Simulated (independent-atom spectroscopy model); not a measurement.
## X-ray reflectivity of AlAs / Ta / InP

Simulated: specular X-ray reflectivity by Parratt recursion with Névot-Croce roughness and Henke factors; no beam divergence or background; θ is the grazing angle of incidence, not 2θ. Photon energy 8047.8 eV; layers from the top.

```tsv
layer	density (g/cm³)	thickness (nm)	roughness of its top (nm)
AlAs	3.69	6.28	0.1
Ta	15.74	5.49	0.9
InP	4.81	substrate	0.6
```

```
θ (°)  log₁₀ R
  0.1    -0.01
 0.15    -0.02
  0.2    -0.02
 0.25    -0.04
  0.3    -0.06
 0.35    -0.13
  0.4    -0.25
 0.45    -0.44
  0.5    -0.65
 0.55    -0.83
  0.6    -0.96
 0.65    -1.11
  0.7    -1.32
 0.75    -1.63
  0.8    -2.08
 0.85    -2.81
  0.9    -4.30
 0.95    -3.26
    1    -2.99
 1.05    -3.03
  1.1    -3.27
 1.15    -3.58
  1.2    -3.52
 1.25    -3.28
  1.3    -3.14
 1.35    -3.13
  1.4    -3.25
 1.45    -3.50
  1.5    -3.95
 1.55    -4.92
  1.6    -4.99
 1.65    -4.29
  1.7    -4.09
 1.75    -4.12
  1.8    -4.34
 1.85    -4.81
  1.9    -5.74
 1.95    -5.10
    2    -4.63
 2.05    -4.45
  2.1    -4.45
 2.15    -4.57
  2.2    -4.84
 2.25    -5.21
  2.3    -5.40
 2.35    -5.18
  2.4    -5.00
 2.45    -4.94
  2.5    -4.99
 2.55    -5.14
```

The reflectivity stays below one half from 0.45° on. Away from its ends the grid shows 5 minima deeper than 0.02 in log₁₀ R, and log₁₀ R is -5.1 at 2.55°.
